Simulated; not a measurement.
A starting guess for GePt:

```
CELL_PARAMETERS angstrom
      3.12015     0.00000     0.00000
      0.00000     3.12015     0.00000
      0.00000     0.00000     3.12015
ATOMIC_POSITIONS crystal
  Pt 0.00000 0.00000 0.00000
  Ge 0.50000 0.50000 0.50000
```

**Question.** What pressure does PBE in a plane-wave PAW code find here?

**Answer.** 11.2 GPa.

**Question.** Cell and atoms are relaxed under the start's symmetry. What changes?

**Answer.** The volume grows by 6.9 % and the energy changes by -34 meV/atom; space group Pm-3m. Structure at the end of this first relaxation, on a coarse k-mesh:
```
CELL_PARAMETERS angstrom
      3.19039     0.00000     0.00000
      0.00000     3.19039     0.00000
      0.00000     0.00000     3.19039
ATOMIC_POSITIONS crystal
  Pt 0.00000 0.00000 0.00000
  Ge 0.50000 0.50000 0.50000
```

The cell is a constructed one: a structure type filled with these elements; neither database checked (COD, Materials Project) lists it. COD files the formula under space group No. 62, so this cell is another polymorph or a model. Its standing as an ambient phase is unchecked. The PBE relaxation kept the symmetry of its start; its stability against distortions is not shown here. The run is not spin-polarised. Scalar-relativistic: spin–orbit coupling is off unless named, which matters more the heavier the elements.

Potentials: the later of the program's two PAW sets.
